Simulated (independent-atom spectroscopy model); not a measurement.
Data sheet for Bi₂Te₂Pb₂S₃ from an independent-atom model

Density 7.39 g/cm³ (from a cell in the Crystallography Open Database); formula mass 1180 g/mol; mass fractions Bi 35.3 %, Te 21.6 %, Pb 35.0 %, S 8.1 %.

**X-ray fluorescence.** Simulated primary fluorescence of a thick homogeneous sample (Sherman equation, xraylib cascade cross sections); no secondary enhancement or detector response. Only a fixed set of main lines is modelled (Kα, Kβ; from Sc Lℓ, Lη, Lα, Lβ1-4,6,15, Lγ1-3; from Gd Mα and Mβ, which are rough), and Siegbahn partners within 80 eV are merged at their weighted mean. Lines under 1 keV or 0.3 % are left out.

Conditions: 17.479 keV photons, incidence 60°, take-off 40° from the surface.

```
energy (keV)  assignment  relative intensity  depth (μm)
       2.347    Pb Mα1,2                 2.7        0.86
       2.422    Bi Mα1,2                 3.1        0.92
       2.444       Pb Mβ                 1.7        0.94
       2.525       Bi Mβ                 1.3        0.67
       3.768    Te Lα1,2                0.50        0.72
       4.029      Te Lβ1                0.33        0.81
       9.184       Pb Lℓ                 4.2         3.7
       9.419       Bi Lℓ                 4.7         3.9
      10.450      Pb Lα2                10.0         4.7
      10.551      Pb Lα1                89.3         4.7
      10.731      Bi Lα2                11.2         4.9
      10.839      Bi Lα1               100.0         4.9
      11.349       Pb Lη                 1.7         5.3
      11.712       Bi Lη                 1.9         5.5
      12.142      Pb Lβ6                 1.6         5.8
      12.307      Pb Lβ4                 5.8         5.9
      12.480      Bi Lβ6                 1.8         6.0
      12.614      Pb Lβ1                72.6         6.1
      12.620   Pb Lβ2,15                24.7         6.1
      12.691      Bi Lβ4                 6.4         6.2
      12.794      Pb Lβ3                 6.7         6.2
      12.976   Bi Lβ2,15                27.7         6.3
      13.024      Bi Lβ1                81.6         6.4
      13.211      Bi Lβ3                 5.8         5.2
      14.765      Pb Lγ1                12.7         5.2
      15.097      Pb Lγ2                 1.4         5.4
      15.216      Pb Lγ3                 1.5         5.0
      15.248      Bi Lγ1                13.3         5.0
      15.582      Bi Lγ2                 1.4         5.2
      15.709      Bi Lγ3                 1.6         5.3
```

The depth is the 1/e sampling depth of each line in this geometry.

**Photoelectron survey.** Simulated without chemical shifts from Dirac-Slater cross sections, dipole angular factors and TPP-2M paths; analyser transmission is flat. The TPP-2M gap parameter is set to 0, which shortens the paths if the solid is an insulator. At this photon energy non-dipole terms are ignored and TPP-2M is extrapolated. Listed are full shells bound by more than 14 eV, with kinetic energy above 150 eV and area above 1 % of the strongest (a doublet is listed only if both partners pass the cuts on binding and kinetic energy, and then whole if its stronger partner passes 1 %); Auger lines and the 2s levels of N, O and F are left out, and shallow levels are bands in real solids.

Conditions: photon energy 9251.7 eV, 54.7° between source and analyser.

| binding energy (eV) | assignment | relative intensity |
| --- | --- | --- |
| 18.1 | Pb 5d5/2 | 2.7 |
| 20.7 | Pb 5d3/2 | 2.1 |
| 23.8 | Bi 5d5/2 | 3.1 |
| 26.9 | Bi 5d3/2 | 2.5 |
| 83.3 | Pb 5p3/2 | 6.0 |
| 92.6 | Bi 5p3/2 | 6.5 |
| 103.3 | Te 4p | 7.4 |
| 106.4 | Pb 5p1/2 | 3.7 |
| 119.0 | Bi 5p1/2 | 3.9 |
| 136.9 | Pb 4f7/2 | 2.5 |
| 141.7 | Pb 4f5/2 | 2.1 |
| 147.0 | Pb 5s | 3.5 |
| 157.0 | Bi 4f7/2 | 2.8 |
| 159.3 | Bi 5s | 3.7 |
| 162.3 | Bi 4f5/2 | 2.3 |
| 169.4 | Te 4s | 4.1 |
| 230.9 | S 2s | 3.4 |
| 412.2 | Pb 4d5/2 | 21.4 |
| 434.3 | Pb 4d3/2 | 16.5 |
| 440.1 | Bi 4d5/2 | 22.9 |
| 464.0 | Bi 4d3/2 | 17.7 |
| 573.0 | Te 3d5/2 | 6.0 |
| 583.4 | Te 3d3/2 | 4.4 |
| 643.5 | Pb 4p3/2 | 30.6 |
| 678.8 | Bi 4p3/2 | 31.9 |
| 761.9 | Pb 4p1/2 | 17.8 |
| 805.2 | Bi 4p1/2 | 18.4 |
| 820.8 | Te 3p3/2 | 23.4 |
| 870.8 | Te 3p1/2 | 13.5 |
| 891.8 | Pb 4s | 14.9 |
| 939.0 | Bi 4s | 15.3 |
| 1006.0 | Te 3s | 17.9 |
| 2472.0 | S 1s | 39.6 |
| 2484.0 | Pb 3d5/2 | 83.4 |
| 2580.0 | Bi 3d5/2 | 88.0 |
| 2586.0 | Pb 3d3/2 | 63.3 |
| 2688.0 | Bi 3d3/2 | 66.8 |
| 3066.0 | Pb 3p3/2 | 97.9 |
| 3177.0 | Bi 3p3/2 | 100.0 |
| 3554.0 | Pb 3p1/2 | 51.6 |
| 3696.0 | Bi 3p1/2 | 52.1 |
| 3851.0 | Pb 3s | 36.7 |
| 3999.0 | Bi 3s | 36.5 |
| 4341.0 | Te 2p3/2 | 93.9 |
| 4612.0 | Te 2p1/2 | 52.8 |
| 4939.0 | Te 2s | 50.4 |

**Electron-excited X-ray lines.** Line intensities are computed for a thin foil, without absorption or detector efficiency. Only a fixed set of main lines is modelled (Kα, Kβ; from Sc Lℓ, Lη, Lα, Lβ1-4,6,15, Lγ1-3; from Gd Mα and Mβ, which are rough), and Siegbahn partners within 80 eV are merged at their weighted mean. Lines under 0.5 % are left out.

Conditions: 200 keV beam, spectrum up to 40 keV.

Peaks as energy (keV) (assignment, relative intensity): 2.307 (S Kα1,2, 84.6), 2.347 (Pb Mα1,2, 98.8), 2.422 (Bi Mα1,2, 100.0), 2.444 (Pb Mβ, 51.1), 2.464 (S Kβ1,3, 5.2), 2.525 (Bi Mβ, 51.0), 3.335 (Te Lℓ, 2.1), 3.606 (Te Lη, 0.71), 3.768 (Te Lα1,2, 55.7), 4.029 (Te Lβ1, 25.1), 4.101 (Te Lβ3,4, 10.3), 4.302 (Te Lβ2,15, 7.4), 4.572 (Te Lγ1, 3.4), 4.829 (Te Lγ2,3, 2.1), 9.184 (Pb Lℓ, 3.2), 9.419 (Bi Lℓ, 3.2), 10.450 (Pb Lα2, 6.2), 10.551 (Pb Lα1, 54.4), 10.731 (Bi Lα2, 6.1), 10.839 (Bi Lα1, 53.7), 11.349 (Pb Lη, 0.57), 11.712 (Bi Lη, 0.56), 12.142 (Pb Lβ6, 0.79), 12.307 (Pb Lβ4, 2.7), 12.480 (Bi Lβ6, 0.79), 12.614 (Pb Lβ1, 20.9), 12.620 (Pb Lβ2,15, 11.6), 12.691 (Bi Lβ4, 2.7), 12.794 (Pb Lβ3, 3.0), 12.976 (Bi Lβ2,15, 11.6), 13.024 (Bi Lβ1, 20.5), 13.211 (Bi Lβ3, 2.9), 14.765 (Pb Lγ1, 4.3), 15.097 (Pb Lγ2, 0.70), 15.216 (Pb Lγ3, 0.83), 15.248 (Bi Lγ1, 4.2), 15.582 (Bi Lγ2, 0.69), 15.709 (Bi Lγ3, 0.81), 27.202 (Te Kα2, 5.3), 27.472 (Te Kα1, 9.8), 30.978 (Te Kβ1,3, 2.8), 31.704 (Te Kβ2, 0.56).

**Electron mean free paths.** Calculated: TPP-2M for λ, Dirac partial waves of free atoms for elastic scattering, and the effective attenuation length L = λ(1 − 0.738 ω), ω being the single-scattering albedo. The TPP-2M gap parameter is set to 0, which shortens the paths if the solid is an insulator. Both formulas are extrapolated above 2 keV.

TPP-2M valence count per formula unit: 48; free-electron plasmon energy 15.8 eV.

```tsv
energy (eV)	inelastic λ (nm)	elastic (nm)	transport (nm)	albedo	attenuation length (nm)
300	0.932	0.614	2.63	0.261	0.753
389	1.10	0.713	3.05	0.266	0.886
1000	2.16	1.20	5.91	0.268	1.73
2000	3.70	1.72	12.3	0.232	3.07
5000	7.78	2.88	39.2	0.165	6.83
7190	10.5	3.58	65.4	0.139	9.46
8000	11.5	3.82	76.0	0.132	10.4
10000	13.9	4.37	104	0.118	12.7
```
